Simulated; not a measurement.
Relaxation of a generated cell, Be built in the AFLOW prototype A_hP6_194_h (as in C); 6 atoms in the cell, which starts as P6₃/mmc (No. 194), hP6; a = 4.6297 Å, b = 4.6297 Å, c = 2.6338 Å, α = 90.00°, β = 90.00°, γ = 120.00°. Calculation: r2SCAN (plane waves to 500 eV, PAW, scalar-relativistic). Γ-centred k-mesh 8×8×12 on the run's cell (coarser than for final values), Fermi–Dirac smearing 0.05 eV. This is the first round of the run.

The optimiser's lines from the output (shortened; P is positive under compression):

```
relax step   1: F+E_penalty+E_count = -535.54047386 eV  Δ(F+E_penalty+E_count) = +0.000e0 eV  max|allowed force component| = 2.078e0 eV/Å  Δτ_max = 0.0000 Å  P = +118.075 GPa  Ω = 48.891 Å³  (7 SCF iters, dr2 threshold 1.00e-7 eV, accepted)
relax step   2: F+E_penalty+E_count = -539.44476397 eV  Δ(F+E_penalty+E_count) = -3.904e0 eV  max|allowed force component| = 1.407e0 eV/Å  Δτ_max = 0.0073 Å  P = +85.418 GPa  Ω = 54.784 Å³  (5 SCF iters, dr2 threshold 6.00e-7 eV, accepted)
relax step   3: F+E_penalty+E_count = -542.28510483 eV  Δ(F+E_penalty+E_count) = -2.840e0 eV  max|allowed force component| = 9.146e-1 eV/Å  Δτ_max = 0.0120 Å  P = +62.688 GPa  Ω = 60.376 Å³  (5 SCF iters, dr2 threshold 6.00e-7 eV, accepted)
relax step   4: F+E_penalty+E_count = -544.40061072 eV  Δ(F+E_penalty+E_count) = -2.116e0 eV  max|allowed force component| = 7.335e-1 eV/Å  Δτ_max = 0.0132 Å  P = +46.477 GPa  Ω = 65.634 Å³  (5 SCF iters, dr2 threshold 6.00e-7 eV, accepted)
relax step   5: F+E_penalty+E_count = -546.02629937 eV  Δ(F+E_penalty+E_count) = -1.626e0 eV  max|allowed force component| = 6.834e-1 eV/Å  Δτ_max = 0.0156 Å  P = +34.522 GPa  Ω = 70.397 Å³  (5 SCF iters, dr2 threshold 6.00e-7 eV, accepted)
relax step   6: F+E_penalty+E_count = -547.33118950 eV  Δ(F+E_penalty+E_count) = -1.305e0 eV  max|allowed force component| = 7.213e-1 eV/Å  Δτ_max = 0.0186 Å  P = +25.368 GPa  Ω = 74.500 Å³  (5 SCF iters, dr2 threshold 6.00e-7 eV, accepted)
relax step   7: F+E_penalty+E_count = -548.49176044 eV  Δ(F+E_penalty+E_count) = -1.161e0 eV  max|allowed force component| = 1.010e0 eV/Å  Δτ_max = 0.0258 Å  P = +18.768 GPa  Ω = 76.517 Å³  (5 SCF iters, dr2 threshold 6.00e-7 eV, accepted)
relax step   8: F+E_penalty+E_count = -549.62339798 eV  Δ(F+E_penalty+E_count) = -1.132e0 eV  max|allowed force component| = 1.262e0 eV/Å  Δτ_max = 0.0305 Å  P = +13.353 GPa  Ω = 77.378 Å³  (5 SCF iters, dr2 threshold 6.00e-7 eV, accepted)
relax step   9: F+E_penalty+E_count = -550.99431766 eV  Δ(F+E_penalty+E_count) = -1.371e0 eV  max|allowed force component| = 1.600e0 eV/Å  Δτ_max = 0.0525 Å  P = +8.463 GPa  Ω = 74.775 Å³  (5 SCF iters, dr2 threshold 6.00e-7 eV, accepted)
relax step  10: F+E_penalty+E_count = -552.09727739 eV  Δ(F+E_penalty+E_count) = -1.103e0 eV  max|allowed force component| = 1.619e0 eV/Å  Δτ_max = 0.0411 Å  P = +3.062 GPa  Ω = 74.503 Å³  (5 SCF iters, dr2 threshold 6.00e-7 eV, accepted)
relax step  11: F+E_penalty+E_count = -553.19023306 eV  Δ(F+E_penalty+E_count) = -1.093e0 eV  max|allowed force component| = 1.428e0 eV/Å  Δτ_max = 0.0564 Å  P = -1.480 GPa  Ω = 72.897 Å³  (5 SCF iters, dr2 threshold 6.00e-7 eV, accepted)
relax step  12: F+E_penalty+E_count = -554.09100577 eV  Δ(F+E_penalty+E_count) = -9.008e-1 eV  max|allowed force component| = 1.150e0 eV/Å  Δτ_max = 0.0640 Å  P = -1.957 GPa  Ω = 67.505 Å³  (5 SCF iters, dr2 threshold 6.00e-7 eV, accepted)
relax step  13: F+E_penalty+E_count = -554.28422067 eV  Δ(F+E_penalty+E_count) = -1.932e-1 eV  max|allowed force component| = 8.244e-2 eV/Å  Δτ_max = 0.0759 Å  P = +4.226 GPa  Ω = 60.580 Å³  (5 SCF iters, dr2 threshold 6.00e-7 eV, accepted)
relax step  14: F+E_penalty+E_count = -554.40046103 eV  Δ(F+E_penalty+E_count) = -1.162e-1 eV  max|allowed force component| = 4.906e-5 eV/Å  Δτ_max = 0.0040 Å  P = +0.154 GPa  Ω = 63.921 Å³  (5 SCF iters, dr2 threshold 6.00e-7 eV, accepted)
relax step  15: F+E_penalty+E_count = -554.40099819 eV  Δ(F+E_penalty+E_count) = -5.372e-4 eV  max|allowed force component| = 2.324e-5 eV/Å  Δτ_max = 0.0000 Å  P = +0.014 GPa  Ω = 63.984 Å³  (3 SCF iters, dr2 threshold 6.00e-7 eV, accepted)
relax step  16: F+E_penalty+E_count = -554.40100181 eV  Δ(F+E_penalty+E_count) = -3.621e-6 eV  max|allowed force component| = 3.349e-6 eV/Å  Δτ_max = 0.0000 Å  P = +0.000 GPa  Ω = 64.000 Å³  (3 SCF iters, dr2 threshold 9.19e-9 eV, accepted)
relax step  17: F+E_penalty+E_count = -554.42782217 eV  Δ(F+E_penalty+E_count) = -2.682e-2 eV  max|allowed force component| = 3.367e-6 eV/Å  Δτ_max = 0.0000 Å  P = +0.292 GPa  Ω = 64.000 Å³  stress off target by 8.08e-1 GPa  SCF on the basis re-selected at this cell (its energy is not comparable with the rows above)  (7 SCF iters)
relax step  18: F+E_penalty+E_count = -554.42816374 eV  Δ(F+E_penalty+E_count) = -3.416e-4 eV  max|allowed force component| = 5.423e-5 eV/Å  Δτ_max = 0.0000 Å  P = +0.031 GPa  Ω = 64.199 Å³  (3 SCF iters, dr2 threshold 6.00e-7 eV, accepted)
relax step  19: F+E_penalty+E_count = -554.42816594 eV  Δ(F+E_penalty+E_count) = -2.200e-6 eV  max|allowed force component| = 6.603e-5 eV/Å  Δτ_max = 0.0000 Å  P = +0.001 GPa  Ω = 64.226 Å³  (3 SCF iters, dr2 threshold 4.92e-9 eV, accepted)
relax step  20: F+E_penalty+E_count = -554.42817023 eV  Δ(F+E_penalty+E_count) = -4.283e-6 eV  max|allowed force component| = 6.599e-5 eV/Å  Δτ_max = 0.0000 Å  P = +0.001 GPa  Ω = 64.226 Å³  stress off target by 1.28e-3 GPa  SCF on the basis re-selected at this cell (its energy is not comparable with the rows above)  (3 SCF iters)
```

From the first to the last row the energy changes by -3.15 eV/atom and the volume by +31.4 %. The last row is marked as not comparable with the walk above it, whose basis was carried along; it does compare with step 1, since both stand on a basis selected at the nominal cutoff for their own cell.

Later rounds, restarted from the end of this one on a renewed k-mesh, logged 8 more steps and released under 0.01 eV/atom more. The final structure after all rounds: P6/mmm (No. 191), hP3; a = b = 4.2972 Å, c = 2.0074 Å, α = β = 90.00°, γ = 120.00°. Between re-selections the logged energies stand on a plane-wave basis carried along with the cell. No spin polarisation in the result.

The run could not lower the symmetry of its start; a shaken copy of this end point relaxes with r2SCAN to P6₃/mmc (No. 194), 0.94 eV/atom lower.

The relaxed structure here is a generated cell of Be: the first start was made by placing the elements on the sites of a structure type, and the end was not matched to a known phase here, so it may be hypothetical. Known forms of Be include space group No. 194.
